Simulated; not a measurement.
**How far is this Lu2Te3 from the hull?**

Computed with DFT PBE, scalar-relativistic, plane waves, PAW. Settings: cutoff 420 eV, Γ-centred meshes spaced at most about 0.3 Å⁻¹ (2π included), Gaussian smearing. No spin polarisation.

The zero of energy is the elements' standard structures at the same level; no fitted shifts are applied.

These are static total energies at zero pressure. Spin–orbit coupling, which can matter for Te, is left out. The reference form of Te is held partly by dispersion forces, which this level lacks.

The competitors are the elements and 6 reference phases of this chemical system (from databases or known types: Lu11Te4, Lu2Te3, Lu7Te, Lu8Te, LuTe, LuTe3), relaxed at the same level; other known phases may be missing.

The candidate was reached from: random cell.

```cif
data_structure
_symmetry_space_group_name_H-M 'P 1'
_symmetry_Int_Tables_number 1
_cell_length_a 8.5964
_cell_length_b 8.5964
_cell_length_c 8.5964
_cell_angle_alpha 141.425
_cell_angle_beta 141.425
_cell_angle_gamma 55.696
_cell_volume 245.13
loop_
_atom_site_label
_atom_site_type_symbol
_atom_site_fract_x
_atom_site_fract_y
_atom_site_fract_z
_atom_site_occupancy
Lu1 Lu 0.18165 0.18165 0.00000 1
Lu2 Lu 0.81836 0.81836 0.00000 1
Te1 Te 0.75000 0.25000 0.50000 1
Te2 Te 0.25000 0.75000 0.50000 1
Te3 Te 0.00000 0.00000 0.00000 1
```

Q: Is it stable, and against what?

A: Not the lowest form: another structure of the same formula lies lower. Its formation energy is -1.046 eV/atom. The lowest competing phase at this composition is this:

```
 phase    space group             source  share of atoms  ΔE_f (eV/atom)
Lu2Te3  Fddd (No. 70)  Materials Project          1.0000          -1.314
```

The candidate lies 0.27 eV/atom above this phase. The candidate matches no cell in the subsets of the Crystallography Open Database and the Materials Project at hand. A phase this far over the hull is unlikely to be made.
